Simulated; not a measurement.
A run. Input:

Input:
```yaml
crystal:
  lattice:
    - [7.906237691, 0.0, 0.0]
    - [0.0, 4.0114085105, 0.0]
    - [0.0, 0.0, 10.914463178]
  atoms:
    - { symbol: Ge, position: [0.2173583467, 0.25, 0.0707333535] }
    - { symbol: Ge, position: [0.2826416533, 0.75, 0.5707333535] }
    - { symbol: Ge, position: [0.7173583467, 0.25, 0.4292666465] }
    - { symbol: Ge, position: [0.7826416533, 0.75, 0.9292666465] }
    - { symbol: Ge, position: [0.1603081259, 0.25, 0.6811956244] }
    - { symbol: Ge, position: [0.3396918741, 0.75, 0.1811956244] }
    - { symbol: Ge, position: [0.6603081259, 0.25, 0.8188043756] }
    - { symbol: Ge, position: [0.8396918741, 0.75, 0.3188043756] }
    - { symbol: La, position: [0.1391571932, 0.25, 0.366315432] }
    - { symbol: La, position: [0.3608428068, 0.75, 0.866315432] }
    - { symbol: La, position: [0.6391571932, 0.25, 0.133684568] }
    - { symbol: La, position: [0.8608428068, 0.75, 0.633684568] }
    - { symbol: Li, position: [0.4938755097, 0.25, 0.6115804789] }
    - { symbol: Li, position: [0.0061244903, 0.75, 0.1115804789] }
    - { symbol: Li, position: [0.9938755097, 0.25, 0.8884195211] }
    - { symbol: Li, position: [0.5061244903, 0.75, 0.3884195211] }
kpoints:
  mp_grid: { grid: [5, 10, 4] }
  band_path:
    path:
      - [[0.0, 0.0, 0.0], [0.5, 0.0, 0.0], [0.5, 0.5, 0.0], [0.0, 0.5, 0.0], [0.0, 0.0, 0.0], [0.0, 0.0, 0.5], [0.5, 0.0, 0.5], [0.5, 0.5, 0.5], [0.0, 0.5, 0.5], [0.0, 0.0, 0.5]]  # Γ-X-S-Y-Γ-Z-U-R-T-Z
      - [[0.5, 0.0, 0.0], [0.5, 0.0, 0.5]]  # X-U
      - [[0.0, 0.5, 0.0], [0.0, 0.5, 0.5]]  # Y-T
      - [[0.5, 0.5, 0.0], [0.5, 0.5, 0.5]]  # S-R
    npoints: 5
hamiltonian:
  xc: r2scan
  pseudopotentials: { kind: paw }
scf:
  n_extra_bands: 32
  convergence: { dr2_threshold: 0.0000000001 }
  occupations: { method: gaussian, width: 0.05 }
checkpoint: { write: metal.run }
output:
  forces: true
  stress: true
  eigenvalues: true
  cutoff_correction: 700 eV
  dos:
    e_range: [-15.0, 12.0]
    de: 0.05
    nscf_kmesh: { grid: [8, 16, 6] }
    projected: { site_lists: { cell: [Ge, La, Li] } }
```

Output (shortened):

```
La: projections on atomic orbitals take those of the free atom [Kr 4d10] 4f0 5s2 5p6 5d1 6s2, of charge +0.00 (hamiltonian.pseudopotentials.projection_atoms) …
Pseudopotential: Ge, paw, valence charge 14
Pseudopotential: La, paw, valence charge 11
Pseudopotential: Li, paw, valence charge 3
Functional definition: r2SCAN
Crystal: 16 atoms, lattice volume = 346.154 Å³
Basis set: ecut = 500 eV, 8813 PW (Γ), exchange–correlation on 240×120×320 points (64 copies of the dense FFT grid, shifted against one another)
Bands: 116, of which v1, the nominal top of the filled ones, is band 84 counted from 1 (83 counted from 0)
Symmetry: 8 space group operations
Space group: Pnma (ITA 62), of the structure as read, at distance tolerance 7.0e-5 Å
k-points: 54 of 200
SCF iter   1: F=—  HF=-60314.738766 eV  |F-HF|=—  |Δ(HF+E_count)|=         —  Δρ=8.59e-3  dr2=4.36e-1  dr2_τ=3.41e-2  ethr=1.77e-3  ⟨swp⟩=6.0  Hψ=23545  notcnv=0  defer=42
preconditioner: auto → Kerker (q_TF=auto, 2.419 Å⁻¹)
SCF iter   2: F=—  HF=-60315.043144 eV  |F-HF|=—  |Δ(HF+E_count)|=   3.04e-1  Δρ=4.75e-3  dr2=1.73e-1  dr2_τ=1.76e-3  ethr=2.60e-4  ⟨swp⟩=3.0  Hψ=12008  notcnv=0  defer=1382
SCF iter   3: F=—  HF=-60315.016395 eV  |F-HF|=—  |Δ(HF+E_count)|=   2.67e-2  Δρ=2.16e-3  dr2=3.14e-2  dr2_τ=5.80e-4  ethr=1.03e-4  ⟨swp⟩=3.2  Hψ=9828  notcnv=0  defer=1382
SCF iter   4: F=—  HF=-60315.012834 eV  |F-HF|=—  |Δ(HF+E_count)|=   3.56e-3  Δρ=7.00e-4  dr2=2.21e-3  dr2_τ=6.21e-5  ethr=1.87e-5  ⟨swp⟩=2.9  Hψ=9519  notcnv=0  defer=1382
SCF iter   5: F=—  HF=-60315.013357 eV  |F-HF|=—  |Δ(HF+E_count)|=   5.23e-4  Δρ=2.77e-4  dr2=5.83e-4  dr2_τ=4.90e-6  ethr=1.31e-6  ⟨swp⟩=2.0  Hψ=9547  notcnv=0  defer=1382
SCF iter   6: F=—  HF=-60315.013467 eV  |F-HF|=—  |Δ(HF+E_count)|=   1.10e-4  Δρ=9.76e-5  dr2=6.69e-5  dr2_τ=4.92e-7  ethr=3.47e-7  ⟨swp⟩=3.0  Hψ=10004  notcnv=0  defer=1382
SCF iter   7: F=—  HF=-60315.013478 eV  |F-HF|=—  |Δ(HF+E_count)|=   1.10e-5  Δρ=4.69e-5  dr2=1.45e-5  dr2_τ=4.89e-8  ethr=3.98e-8  ⟨swp⟩=2.0  Hψ=8745  notcnv=0  defer=1382
SCF iter   8: F=—  HF=-60315.013417 eV  |F-HF|=—  |Δ(HF+E_count)|=   6.11e-5  Δρ=2.38e-5  dr2=3.65e-6  dr2_τ=1.65e-8  ethr=8.65e-9  ⟨swp⟩=2.0  Hψ=10372  notcnv=0  defer=1382
SCF iter  13: F=-60315.013418 eV  HF=-60315.013418 eV  |F-HF|=1.46e-11  |Δ(HF+E_count)|=  1.46e-11  Δρ=6.91e-8  dr2=3.17e-11  dr2_τ=5.37e-13  ethr=1.00e-12  ⟨swp⟩=10.8  Hψ=32463  notcnv=0
SCF 1 converged in 13 iterations: F = -60315.013418 eV  dr2 = 3.17e-11
NSCF: frozen V_eff on 64 k-points
NSCF: frozen V_eff on 180 k-points
SCF converged after 13 iterations
Free energy (F): -60315.013418 eV
Harris-Foulkes:  -60315.013418 eV  (|F-HF|=1.46e-11)
Internal energy: -60315.008692 eV  (E = F + TS)
E sigma→0 (E₀):  -60315.011055 eV
Entropy (-TS):   -0.004725 eV (-0.295 meV/atom)
Estimated correction to a cutoff of 700 eV: -0.019247 eV
Fermi energy:    9.993028 eV
--- Per-component energies (eV) ---
  E_band       = -1605.057376
  E_kinetic    = 1749.046359
  E_local      = -22125.636709  (includes V_loc(G=0)·N_el)
  E_nonlocal   = 3596.664393
  E_hartree    = 9635.841228
  E_xc         = -1129.009868
  E_vxc        = -1251.482912  (∫ρ·V_xc dr)
  E_paw        = -38105.874810  (= ΣΔE_a)
  E_vpaw       = -2911.962447  (= ΣTr[D̂ρ^β])
  E_aug_tail   = -0.000272  (compensation charges beyond the density's cutoff)
  E_vtau       = 66.632310  (kinetic-family band-sum trace: ∫τ·v_τ [+ j·A + Jᵃ·Aᵃ] dr)
  E_ewald      = -13927.626936
  E_core_change = -8.412076  (= ΣΔE_core)
  E_smearing   = -0.004725  (= −TS)
  E_closure    = 0.000000  (closes the sum)
  Σ components = -60315.013418   (vs F -60315.013418, Δ=0.00e0)
  [band-id]    e_kinetic+e_local+e_nonlocal+2·e_hartree+e_vxc+e_vpaw+e_augmentation_tail+e_vtau = -1605.056823   (vs E_band -1605.057376, Δ=5.53e-4)
--- Forces (eV/Å), atoms counted from 1 ---
  atom   1  Ge     0.00629506     0.00000000     0.00090472
  atom   2  Ge    -0.00629506     0.00000000     0.00090472
  atom   3  Ge     0.00629506     0.00000000    -0.00090472
  atom   4  Ge    -0.00629506     0.00000000    -0.00090472
  atom   5  Ge     0.00428427     0.00000000     0.00137605
  atom   6  Ge    -0.00428427     0.00000000     0.00137605
  atom   7  Ge     0.00428427     0.00000000    -0.00137605
  atom   8  Ge    -0.00428427     0.00000000    -0.00137605
  atom   9  La    -0.00226799     0.00000000    -0.00168241
  atom  10  La     0.00226799     0.00000000    -0.00168241
  atom  11  La    -0.00226799     0.00000000     0.00168241
  atom  12  La     0.00226799     0.00000000     0.00168241
  atom  13  Li    -0.00096521     0.00000000    -0.00125501
  atom  14  Li     0.00096521     0.00000000    -0.00125501
  atom  15  Li    -0.00096521     0.00000000     0.00125501
  atom  16  Li     0.00096521     0.00000000     0.00125501
  max |Σ_I F_I| component: 1.73e-18 eV/Å
--- Stress (GPa, compression-positive) ---
        0.005832       0.000000       0.000000
        0.000000       0.004315       0.000000
        0.000000       0.000000       0.005003
  P = ⅓ Tr σ = 0.0051 GPa (0.051 kbar)
--- Band table (eV; the first three rows and the last of 54) ---
  k-point 0: bands = ["-37.8492", "-37.8492", "-37.8445", "-37.8445", "-24.0768", "-24.0706", "-24.0558", "-24.0510", "-15.1267", "-15.1266", "-15.1262", "-15.1258", "-15.0493", "-15.0491", "-15.0490", "-15.0477", "-14.9838", "-14.9836", "-14.9832", …
  k-point 1: bands = ["-37.8492", "-37.8492", "-37.8445", "-37.8445", "-24.0761", "-24.0717", "-24.0549", "-24.0515", "-15.1267", "-15.1266", "-15.1261", "-15.1258", "-15.0493", "-15.0493", "-15.0487", "-15.0478", "-14.9838", "-14.9837", "-14.9832", …
  k-point 2: bands = ["-37.8492", "-37.8492", "-37.8445", "-37.8445", "-24.0741", "-24.0741", "-24.0530", "-24.0530", "-15.1266", "-15.1266", "-15.1260", "-15.1260", "-15.0494", "-15.0494", "-15.0482", "-15.0482", "-14.9837", "-14.9837", "-14.9831", …
  k-point 53: bands = ["-37.8466", "-37.8466", "-37.8466", "-37.8466", "-24.0317", "-24.0317", "-24.0304", "-24.0304", "-15.0738", "-15.0738", "-15.0737", "-15.0737", "-15.0724", "-15.0724", "-15.0723", "-15.0723", "-14.9695", "-14.9695", "-14.9694", …
```

Cost: very roughly 21 core-minutes on shared cores.

The workflow started from an entry of the Crystallography Open Database (COD, 200 K). Whether it is the stable phase at ambient conditions was not checked. The cell was relaxed with r²SCAN under the symmetry of its start; its stability against distortions is not shown here. Spin–orbit coupling is left out wherever it is not named.

Potentials: the later of the program's two PAW sets.

The program is a plane-wave DFT code.
